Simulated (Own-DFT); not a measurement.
# Energy and forces against displacement in twinned zincblende GaAs, 48 atoms (As24Ga24)

All numbers below are calculated, not measured. The program, named Own-DFT, is a retired in-house plane-wave density functional code that no person has reviewed. Each row is one single-point run on a periodic cell that was not relaxed, without spin or spin-orbit coupling.

Settings of every run: PBE; PseudoDojo norm-conserving scalar-relativistic files; cutoff 42 hartree; 4 x 4 x 2 k mesh centred on Gamma; Fermi-Dirac smearing of 0.1 eV.

Known limits: forces on such cells moved up to 12 meV/angstrom on a denser k mesh; stress not checked against mesh or cutoff.

Cell vectors in Å: (5.653, -5.653, 0.000); (0.000, 5.653, -5.653); (11.307, 11.307, 11.307). In each run every atom was moved at random and independently from its ideal site; u is the rms move along one axis. E is the free energy for each atom above the fitted value at u = 0, and F the rms of the force components.

| run | u (Å) | E (meV/atom) | F (eV/Å) | largest force (eV/Å) | P (GPa) |
|---|---|---|---|---|---|
| 1 | 0.0277 | 15.0 | 0.384 | 1.18 | 3.57 |
| 2 | 0.0306 | 14.5 | 0.369 | 1.12 | 3.55 |
| 3 | 0.0574 | 56.0 | 0.781 | 2.70 | 4.09 |
| 4 | 0.0620 | 60.2 | 0.837 | 2.87 | 4.20 |
| 5 | 0.0637 | ? | ? | ? | ? |
| 6 | 0.1001 | 174.3 | 1.527 | 5.82 | 5.69 |
| 7 | 0.1062 | 177.9 | 1.599 | 7.89 | 5.60 |
| 8 | 0.1090 | 238.9 | 2.071 | 8.42 | 6.75 |

## Worked fit

For small independent moves the energy grows as E = (3/2) K u², with K the mean stiffness felt by one atom. The runs with u up to 0.11 Å give K = 11.5 ± 0.7 eV/Å², with residuals divided by u² + 0.0006 Å², since the noise grows with the moves. The scatter is 5.3 meV/atom at u = 0.05 Å. The forces follow F = G u with G = 14.8 eV/Å²; no force at u = 0 is resolved. G exceeds K because the moves of its neighbours add to the force on an atom, and stiffness differs between atoms. The pressure follows P = 3.30 + 246 u² GPa: at fixed volume, shortened bonds push harder than stretched ones pull.

## Withheld run

Question: what energy and rms force should run 5 give?

The fit gives 70 ± 9 meV/atom and about 0.94 eV/Å. The calculation gave 66.7 meV/atom and 0.895 eV/Å.
